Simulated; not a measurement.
# Stress against strain in YPb3

```xyz
4
Lattice="4.8230 0.0000 0.0000 0.0000 4.8230 0.0000 0.0000 0.0000 4.8230" Properties=species:S:1:pos:R:3 pbc="T T T"
Y     0.0000    0.0000    0.0000
Pb    0.0000    2.4115    2.4115
Pb    2.4115    0.0000    2.4115
Pb    2.4115    2.4115    0.0000
```

Atom numbers follow the list: Y1, Pb2, Pb3, Pb4.

The cell is COD entry 1523308, as deposited and not checked against the literature; nothing was relaxed.

Spin polarisation is left out, and whether a magnetic state lies lower isn't shown here.

No spin–orbit coupling, which matters for the heavy atoms here.

All numbers below come from DFT, PBEsol, all-electron LAPW, scalar-relativistic.

Settings: a Γ-centred 8×8×8 k mesh, Fermi–Dirac smearing of 0.08 eV, basis error target 0.5 meV/atom, no spin polarisation.

The strain is applied along the Cartesian axes of the cell as listed (the other components stay zero). Fractional coordinates are held (clamped ions).

σ is the change of stress from the unstrained cell, whose pressure is -0.52 GPa (positive in compression); in σ tension is positive, so slopes are stress–strain coefficients at that pressure. In a metal the k mesh adds noise.

Only quantities that a quadratic follows smoothly over the whole series are listed; rougher ones are left out.

```tsv
εxx = εyy	σzz (GPa)	σxx (GPa)
-0.0200	-2.23	-2.50
0.0000	0.00	0.00
0.0100	0.95	1.07
0.0200	1.81	2.02
```

Question: Fit the series and read off the stiffness at zero strain.

Answer: Least-squares fits y = p0 + p1 x + p2 x² to the rows give σzz (GPa): p1 = 101, p2 = -520; σxx (GPa): p1 = 113, p2 = -600. So 2 C12 = 101 GPa and C11 + C12 = 113 GPa.

Question: One run, at εxx = εyy = -0.0100, is withheld. Predict its row.

Answer: The fits give -1.06, -1.19; the run gave -1.06, -1.18.

Timing: 5 timed runs behind this (inputs of 4 atoms) needed 2.5 to 2.8 min of wall time each (median 2.6 min), on one thread of Arm Neoverse V2 or Intel Xeon Platinum 8259CL (Skylake/Cascade Lake). Launch command: `dft run input.yaml --threads 1 --pin off --max-ram 4096MiB --backend cpu --events-out ev --progress --plain --runs-dir out`. The hosts were shared with other jobs. The program was a development build.
